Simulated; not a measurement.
# MnSe (Fm-3m): couplings from the magnetic force theorem

The geometry is a structure as deposited in COD (the entry's cell lengths or inner coordinates differ somewhat from later room-temperature determinations), held fixed and not relaxed.

Settings: PBE, 12×12×12 k mesh, Fermi–Dirac smearing of 0.03 eV. AE-PAW is all-electron PAW on datasets made for the crystal. Site moments are integrated in spheres about the atoms.

The input and its command:

```yaml
crystal:
  lattice:
    - [0.0, 2.72, 2.72]
    - [2.72, 0.0, 2.72]
    - [2.72, 2.72, 0.0]
  atoms:
    - { symbol: Mn, position: [0.0, 0.0, 0.0], spin: 4.3 }
    - { symbol: Se, position: [0.5, 0.5, 0.5] }
magnetization:
  spin_polarized: true
kpoints:
  mp_grid: { grid: [12, 12, 12] }
  band_path:
    path:
      - [0.0, 0.0, 0.0]
      - [0.5, 0.0, 0.5]
      - [0.625, 0.25, 0.625]
      - [0.375, 0.375, 0.75]
      - [0.0, 0.0, 0.0]
      - [0.5, 0.5, 0.5]
      - [0.5, 0.25, 0.75]
      - [0.5, 0.0, 0.5]
    npoints: 8
scf:
  occupations: { method: fermi_dirac, width: 0.03 }
  lower_state_search: "off"
hamiltonian:
  xc: pbe
  pseudopotentials: { kind: all_electron, datasets: crystal }
output:
  eigenvalues: false
  eigenstates:
    nscf_kmesh: { grid: [12, 12, 12] }
    top_band: c26
    exchange_couplings: { magnetic: [{ species: Mn }] }
```

Command: `dft run input.yaml --threads 2 --pin off --max-ram 5120MiB --backend cpu --events-out ev --progress --plain --runs-dir out`

Site moments (μB): Mn1 4.29, Se2 0.12. Cell moment 4.75 μB.

Couplings come from the force theorem (directions of the magnetic atoms constrained, all else relaxed) on a 12×12×12 mesh, with E = −Σ J e_i·e_j over ordered pairs of unit vectors, so positive J favours parallel moments.

```
                    pair  count  J AE-PAW (meV)  J, frozen-core files (meV)
        Mn1–Mn at 3.85 Å     12           +0.26                       +0.16
        Mn1–Mn at 5.44 Å      6           -9.81                       -9.63
        Mn1–Mn at 6.66 Å     24           -0.22                       -0.23
        Mn1–Mn at 7.69 Å     12           +0.19                       +0.20
        Mn1–Mn at 8.60 Å     24           -0.50                       -0.49
        Mn1–Mn at 9.42 Å      8            0.00                        0.00
       Mn1–Mn at 10.18 Å     48           -0.01                       -0.01
       Mn1–Mn at 10.88 Å      6           -0.19                       -0.19
Mn1–Mn at 11.54 Å, set 1     24           -0.01                       -0.01
Mn1–Mn at 11.54 Å, set 2     12           +0.07                       +0.07
       Mn1–Mn at 12.16 Å     24           -0.05                       -0.05
       Mn1–Mn at 12.76 Å     24           +0.03                       +0.03
       Mn1–Mn at 13.33 Å     24            0.00                        0.00
Mn1–Mn at 13.87 Å, set 1     48            0.00                        0.00
Mn1–Mn at 13.87 Å, set 2     24           -0.02                       -0.02
       Mn1–Mn at 14.90 Å     48           +0.01                       +0.01
```

Pairs at one distance with different couplings are listed as sets.

**Question.** Is the state computed the order that its own couplings prefer?

**Answer.** Not by these couplings: some rotation of the moments lowers the energy, and mean field orders first at q = (0.000, 0.000, -0.500) in reciprocal cell vectors, among the points of this mesh, so no ordering temperature is read from this state.

The couplings come from one mesh, and their convergence in k wasn't tested.


The runs typed with the search for lower states off end where their start leads. The program couldn't verify every level among the many empty bands that the force theorem sums over. The magnetic state is the one that this cell and start allow. It needn't be the compound's measured order, which may need a larger cell or be absent.

Run times: of two timed runs behind this (inputs of 2 atoms), the shorter took 3.3 min of wall time and the longer 3.7 min, on 2 threads of Arm Neoverse V2. The hosts were shared with other jobs. The program was a development build.
